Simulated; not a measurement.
## Notes on Na2MgC2N6

```yaml
crystal:
  lattice:
    - [5.07427, 0.00000, 0.00000]
    - [-2.53713, 4.39444, 0.00000]
    - [-2.53713, 1.46481, 5.61503]
  atoms:
    - { symbol: Na, position: [0.19600, 0.80400, 0.58800] }
    - { symbol: Na, position: [0.80400, 0.19600, 0.41200] }
    - { symbol: Mg, position: [0.00000, 0.00000, 0.00000] }
    - { symbol: C, position: [0.41000, 0.59000, 0.23000] }
    - { symbol: C, position: [0.59000, 0.41000, 0.77000] }
    - { symbol: N, position: [0.70300, 0.68200, 0.23000] }
    - { symbol: N, position: [0.31800, 0.79100, 0.23000] }
    - { symbol: N, position: [0.20900, 0.29700, 0.23000] }
    - { symbol: N, position: [0.29700, 0.31800, 0.77000] }
    - { symbol: N, position: [0.68200, 0.20900, 0.77000] }
    - { symbol: N, position: [0.79100, 0.70300, 0.77000] }
```

The numbers come from plane-wave PAW DFT: r2SCAN, no spin polarisation, 500 eV, 6×6×6 Γ-centred k points, fermi-dirac occupations (width 0.1 eV). Nothing was relaxed.

(1) What is the formation energy?

(2) What happens at the Fermi level?

(3) Where is the largest force?

(4) What does the stress say?

Origin: a known structure type with other elements, at an estimated volume, so it need not be a known compound. Caveats: many states at the Fermi level without spin polarisation, so a magnetic state may lie lower; the Fermi level lies in a narrow band between gaps, which spin or distortion may split.

Answers

(1) 0.42 eV an atom against the elements' usual phases (free molecules for gases, crystals otherwise, with no correction for O₂ or N₂), so at this geometry it isn't bound against them. Relaxing would lower it.

(2) It is a metal, with about 8 states/eV a cell as the mean within 0.25 eV of the Fermi level, mostly N p (98 %).

(3) The largest is on N6 (and as large on other atoms): 0.57 eV/Å, components (-0.53, 0.06, 0.19). It makes 31° with the line to a nearest neighbour, C4 at 1.32 Å, pointing towards it.

(4) The pressure is 2.2 GPa (compression positive), so with the atoms held at these fractions the cell would first expand. The principal stresses -0.9, 3.8, 3.8 GPa differ, so its shape would change too.

Cost: the run behind this (11 atoms in its input) took 1.9 min on one thread (processor not recorded). The program was a development build.
